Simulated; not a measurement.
Zn3GaNO3 in space group P3m1 (No. 156; Pearson symbol hP8) at seven volumes, the unnamed program at the PBEsol level (PAW), shape and atoms relaxed at each. One row is withheld.

```
V (Å³/atom)  P (GPa)
-----------  -------
10.812         15.93
11.168          9.95
11.525             ?
11.881          0.00
12.238         -3.89
12.594         -7.16
12.951         -9.86
```

### Question
Fit the shown pressures and predict the withheld one.

### Answer
P = (3/2)B₀(x^(7/2) − x^(5/2))[1 + (3/4)(B′ − 4)(x − 1)] with x = (V₀/V)^(2/3). Least squares on the six rows gives V₀ = 11.883 Å³/atom, B₀ = 139 GPa, B′ = 4.26. At V = 11.525, x = 1.0206 and P = 4.54 GPa. The run itself gave 4.60 GPa.

The start of the workflow was typed in or built on a structure type; neither database checked (COD, Materials Project) lists it. Whether it is the stable phase at ambient conditions was not checked. The cell was relaxed with PBEsol under the symmetry of its start; of distortions, only those at the zone centre were tested.

Potentials: the earlier of the program's two PAW sets. The files were generated under PBE; for other functionals the program regenerates the frozen cores, and for LDA and PBEsol the local potential too.
